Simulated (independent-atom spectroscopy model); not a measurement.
Calculated from tabulated bound coherent scattering lengths (real part) and cross sections, with absorption scaled as 1/v; nuclear scattering only. The tabulated length and coherent cross section of Ho come from different measurements.

Q: Work out the neutron scattering length density of HoGa₂ (density 8.213 g/cm³).

A: With a formula mass of 304.4 g/mol there are N = 0.01625 formula units per Å³; 1 fm = 10⁻⁵ Å.

| element | atoms | b (fm) | atoms × b |
| --- | --- | --- | --- |
| Ho | 1 | 8.440 | 8.44 |
| Ga | 2 | 7.288 | 14.58 |

The sum is 23.02 fm, so ρ = NΣb = 3.74 × 10⁻⁶ Å⁻², and total reflection ends at q = 4√(πρ) = 0.0137 Å⁻¹.
